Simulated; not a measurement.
CuI (space group P-3m1)

```
CELL_PARAMETERS angstrom
      4.09489     0.00000     0.00000
     -2.04744     3.54628     0.00000
      0.00000     0.00000     7.21200
ATOMIC_POSITIONS crystal
  Cu 0.66667 0.33333 0.59259
  Cu 0.33333 0.66667 0.40741
  I  0.33333 0.66667 0.76439
  I  0.66667 0.33333 0.23561
```

The relaxed cell is deformed in two ways at once: its volume V is scaled, and at that volume it is stretched along z (the c axis of the conventional cell) so that c/a changes. Fractional atomic positions are held.

These are r2SCAN+rVV10 (plane waves to 500 eV, PAW, scalar-relativistic) values and carry that method's errors. k mesh 9×9×5 (Γ-centred), Fermi-Dirac smearing 0.05 eV. Compression counts positive. As the atoms are clamped, bonds stretch with the cell, which overstates energies and stresses. CuI is run without spin polarisation. CuI was relaxed with its symmetry unable to fall. Spin-orbit coupling is left out, though I is heavy. This structure of CuI comes from the Materials Project and wasn't matched to a measured cell, so whether it has been observed is unchecked; the measured ambient cells at hand have space group No. 156 or 216.

At one point of the scan the stress tensor (GPa) is:

```
   -3.2      0.0      0.0
    0.0     -3.2      0.0
    0.0      0.0      8.1
```

Which point is it?
(A) V/V₀ = 0.960, (c/a)/(c/a)₀ = 0.880
(B) V/V₀ = 0.960, (c/a)/(c/a)₀ = 1.000
(C) V/V₀ = 1.040, (c/a)/(c/a)₀ = 0.880
(D) V/V₀ = 1.000, (c/a)/(c/a)₀ = 0.880

C, V/V₀ = 1.040, (c/a)/(c/a)₀ = 0.880

(Under strain, the slope of the energy per volume gives the stress and its curvature an elastic modulus.)
